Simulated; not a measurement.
In the unnamed program at the PBE level (PAW), VO2 in the rutile structure (P4_2/mnm) relaxes to a = 4.584 Å, c = 2.839 Å. V has 6 nearest neighbours from 1.92 Å (octahedral). Against the elements it lies at -2.33 eV/atom, with no fitted shifts.

Electronic character: metallic (no gap). The magnetic state found is ferromagnetic. The net moment is 0.33 μB per atom.

An equation-of-state fit gives a bulk modulus of 221 GPa.

This is a known high-temperature phase of the composition, computed here at zero pressure and temperature. The PBE relaxation kept the symmetry of its start; whether a distortion lowers the energy is not shown. Magnetic state: ferromagnetic, chosen from 5 collinear starts compared on coarse meshes (ties went to the first, and starts can fall back to one state), not a proven ground state. No Hubbard U is applied. The compound may be a true metal, but semilocal functionals without U, or a wrong spin order, can also close a gap. The references are the lowest solids computed at this level, not always the standard phases (solids in place of the gases).

Potentials: the earlier of the program's two PAW sets.
